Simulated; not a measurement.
A starting guess for MoP:

```xyz
2
Lattice="3.3225 0.0000 0.0000 -1.6613 2.8774 0.0000 0.0000 0.0000 3.2426" Properties=species:S:1:pos:R:3 pbc="T T T"
Mo     0.0000     0.0000     0.0000
P      1.6613     0.9591     1.6213
```

Task: What pressure does PBE (plane waves, PAW) find here?

Result: -12.1 GPa.

Task: Cell and atoms are relaxed under the start's symmetry. What changes?

Result: The volume shrinks by 6.3 % and the energy changes by -40 meV/atom; space group P-6m2. Structure at the end of this first relaxation, on a coarse k-mesh:
```xyz
2
Lattice="3.2347 0.0000 0.0000 -1.6173 2.8013 0.0000 0.0000 0.0000 3.2044" Properties=species:S:1:pos:R:3 pbc="T T T"
Mo     0.0000     0.0000     0.0000
P      1.6173     0.9338     1.6022
```

Symmetry was held in the PBE relaxation. No spin polarisation was allowed.

Potentials: the later of the program's two PAW sets.
